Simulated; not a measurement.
Ni:
```yaml
crystal:
  lattice:
    - [-1.38342, 1.38342, 1.38342]
    - [1.38342, -1.38342, 1.38342]
    - [1.38342, 1.38342, -1.38342]
  atoms:
    - { symbol: Ni, position: [0.00000, 0.00000, 0.00000] }
```

Relaxed with r²SCAN. Special points in fractions of this cell's reciprocal vectors: Γ (0.000, 0.000, 0.000); H (0.500, -0.500, 0.500); N (0.000, 0.000, 0.500); P (0.250, 0.250, 0.250).

Q: List the band energies nearest the Fermi level at these points for r²SCAN (plane waves, PAW).

A: In eV from the Fermi level; about four levels below and three above (degenerate sets whole), none deeper than 8.9 eV; … stands for higher levels left out; points with the same levels are listed once.

```json
[
 {"k": "Γ ↑", "below": "-2.75 -2.75 -2.75 -1.17 -1.17", "above": "…"},
 {"k": "H ↑", "below": "-4.69 -4.69 -0.62 -0.62 -0.62", "above": "…"},
 {"k": "N ↑", "below": "-3.72 -1.27 -1.00 -0.39", "above": "0.13 …"},
 {"k": "P ↑", "below": "-3.63 -3.63 -3.63 -0.97 -0.97", "above": "…"},
 {"k": "Γ ↓", "below": "-1.58 -1.58 -1.58 -0.55 -0.55", "above": "…"},
 {"k": "H ↓", "below": "-4.33 -4.33", "above": "0.71 0.71 0.71"},
 {"k": "N ↓", "below": "-2.67 -0.46 -0.36 -0.05", "above": "0.96 …"},
 {"k": "P ↓", "below": "-2.79 -2.79 -2.79 -0.33 -0.33", "above": "…"}
]
```

Space group Im-3m (bcc (W type)). The first step of the workflow began from a Materials Project structure, measured or hypothetical; the Crystallography Open Database copy checked does not list it. It is not the phase usual at ambient conditions (space group No. 225). Symmetry was held in the r²SCAN relaxation. At this level the phase is mechanically unstable. The run started spin-polarised. The final state is ferromagnetic, chosen from 3 collinear starts compared on coarse meshes (ties went to the first, and starts can fall back to one state), not a proven ground state. Other orbital occupations within this spin state were not tried.

Potentials: the earlier of the program's two PAW sets. The files were generated under PBE; for other functionals the program regenerates the frozen cores, and for LDA and PBEsol the local potential too.
